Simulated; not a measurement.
Consider the following.

TePb:
```
TePb
1.0
    0.00000     3.66782     3.66782
    3.66782     0.00000     3.66782
    3.66782     3.66782     0.00000
Pb Te
1 1
Direct
  0.00000   0.00000   0.00000
  0.25000   0.25000   0.25000
```

This is the PBE-relaxed structure.

Problem. All from plane-wave PAW PBE, unless another level is named. Estimate the gap with spin–orbit coupling.

Solution. about 0.29 eV on the mesh and path.

Problem. Give the band gap.

Solution. 0.64 eV (indirect).

Problem. Next, the smallest direct gap on the standard path?

Solution. 1.20 eV.

Problem. And the electron effective mass?

Solution. 0.37, 0.37, 2.4 mₑ (principal values).

Space group F-43m (zinc blende). The start of the workflow was typed in or built on a structure type; neither database checked (COD, Materials Project) lists it. It is not the phase usual at ambient conditions (space group No. 225). Symmetry was held in the PBE relaxation; its stability against distortions is not shown here. Spin–orbit coupling is left out wherever it is not named.

Potentials: the earlier of the program's two PAW sets.
